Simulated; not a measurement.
Given:

C:
```
CELL_PARAMETERS angstrom
      2.50771     0.00000     0.00000
     -1.25385     2.17174     0.00000
      0.00000     0.00000    12.36809
ATOMIC_POSITIONS crystal
  C  0.66667 0.33333 0.35492
  C  0.33333 0.66667 0.64508
  C  0.33333 0.66667 0.85492
  C  0.66667 0.33333 0.14508
  C  0.66667 0.33333 0.02077
  C  0.33333 0.66667 0.97923
  C  0.33333 0.66667 0.52077
  C  0.66667 0.33333 0.47923
  C  0.00000 0.00000 0.68686
  C  0.00000 0.00000 0.31314
  C  0.00000 0.00000 0.18686
  C  0.00000 0.00000 0.81314
```

This is the PBEsol-relaxed structure. x, y and z are the axes in which the lattice vectors are written.

All from DFT-PBEsol with PAW potentials, unless another level is named. Estimate the bulk modulus (Birch–Murnaghan fit).

4500 kbar.

What about the elastic constants (relaxed ions, GPa)?

C11 = 1190, C12 = 108, C13 = 50.7, C33 = 1260, C44 = 487.

Space group P6_3/mmc. The workflow started from a Materials Project entry (that database holds measured and hypothetical structures alike). Its sites differ from those of the usual phase in this space group: another stacking or structure type. The cell was relaxed with PBEsol under the symmetry of its start; its stability against distortions is not shown here.

Potentials: the earlier of the program's two PAW sets. The files were generated under PBE; for other functionals the program regenerates the frozen cores, and for LDA and PBEsol the local potential too.
